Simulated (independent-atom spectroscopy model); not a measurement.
Simulated: angle-resolved photoelectron peak ratio of a uniform film on a substrate, with effective attenuation lengths from TPP-2M inelastic mean free paths (nominal band gaps) corrected for elastic scattering by the single-scattering albedo, Dirac-Hartree-Slater cross sections, magic-angle geometry in the dipole approximation. Angles are from the surface normal. Film ZrO₂ (5.19 g/cm³) on InP (4.81 g/cm³), photon energy 1486.7 eV, peaks O 1s (film) and In 3d5/2 (substrate).

Attenuation lengths: 1.63 nm for the film peak in the film, 1.75 nm for the substrate peak in the film and 1.98 nm in the substrate.

Q: The model is R = R∞·[1 − exp(−d/(L_f cos θ))]/exp(−d/(L_s cos θ)), with L_f and L_s the lengths of the film and substrate peaks in the film, and R∞ = 0.4675 the ratio of the two bulk signals. How thick is the film?

```tsv
emission angle (°)	film/substrate ratio
0	49.9
10	53.6
20	67.4
30	103
40	209
```

A: d = 8.2 nm. At normal emission 1 − exp(−d/L_f) = 0.993 and exp(−d/L_s) = 0.00931, which gives R ≈ 49.9.
